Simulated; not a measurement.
The relaxed structure here is a generated cell of GeS: the first start was made by placing the elements on the sites of a structure type, and the end was not matched to a known phase here, so it may be hypothetical.

One stationary structure of GeS. Space group P6₃mc (No. 186), AFLOW prototype AB_hP4_186_b_a (B12, as in BN). Calculation: PBEsol (plane waves to 420 eV, PAW, scalar-relativistic).

```cif
data_Ge2S2
_chemical_formula_sum 'Ge2 S2'
_space_group_name_H-M_alt 'P63mc'
_space_group_IT_number 186
_space_group_name_Hall 'P 6c -2c'
_cell_length_a 3.54634
_cell_length_b 3.54634
_cell_length_c 7.76102
_cell_angle_alpha 90.000
_cell_angle_beta 90.000
_cell_angle_gamma 120.000
loop_
_atom_site_label
_atom_site_type_symbol
_atom_site_symmetry_multiplicity
_atom_site_Wyckoff_symbol
_atom_site_fract_x
_atom_site_fract_y
_atom_site_fract_z
_atom_site_occupancy
Ge1 Ge 2 a 0.00000 0.00000 0.03132 1
S1 S 2 b 0.33333 0.66667 0.20615 1
```

For GeS, the volume per atom comes out as 21.13 Å³, the band gap is no gap (metallic) and the density of states at the Fermi level is about 0.14 states/eV/atom (0.05 eV Fermi–Dirac broadening, 15×15×6 k-mesh). The shortest distances is Ge–S 2.46 Å; S–S 3.55 Å; Ge–Ge 3.55 Å. The k-mesh is 15×15×6.

No spin polarisation in the result.

The run could not lose the symmetry of its start: the end is stationary, and may be a saddle point rather than a minimum.

It was reached from a disturbed copy of a P6₃/mmc (No. 194) cell (NiAs type), against which it lies -0.05 eV/atom.
